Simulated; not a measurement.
## Ga2SnO3 and its competing phases

Computed with DFT PBE, scalar-relativistic, plane waves, PAW. All cells share a 420 eV cutoff and Γ-centred k meshes spaced at most about 0.3 Å⁻¹ (about 0.25 or finer for metals, 2π included). No spin polarisation.

The zero of energy is the elements' standard structures at the same level (O₂ as a molecule); no fitted shifts are applied. The references include grey tin.

These are static total energies at zero pressure. No dispersion correction is applied, so the spacing and binding between layers, chains or molecules are poorly described (Ga2SnO3 P4mm).

The competitors are the elements and 10 reference phases of this chemical system (from databases or known types, among them Ga2O, Ga2O3, Ga3Sn, GaO, GaSn3, Sn2O, Sn3O, Sn3O4), relaxed at the same level; other known phases may be missing.

The candidate was reached from: Zr3TiCu2 type (P4mm).

```xyz
6
Lattice="2.9504 0.0000 0.0000 0.0000 2.9504 0.0000 0.0000 0.0000 11.2798" Properties=species:S:1:pos:R:3 pbc="T T T"
Ga    0.0000    0.0000   10.4094
Ga    1.4752    1.4752    7.4813
Sn    1.4752    1.4752    2.1201
O     0.0000    0.0000    7.0745
O     0.0000    0.0000    3.0639
O     1.4752    1.4752    9.3300
```

Question: Where does it stand against these competitors?

Answer: Not stable. Its formation energy is -0.926 eV/atom. The lowest competing mixture at this composition is this:

| phase | space group | source | share of atoms | ΔE_f (eV/atom) |
| --- | --- | --- | --- | --- |
| Sn | - | element | 0.1667 | 0.000 |
| Ga2O3 | C2/m (No. 12) | Materials Project | 0.8333 | -1.823 |

The mixture lies at -1.519 eV/atom, and the candidate lies 0.59 eV/atom above it. The candidate matches no cell in the subsets of the Crystallography Open Database and the Materials Project at hand. The margin is far too high for a likely synthesis.
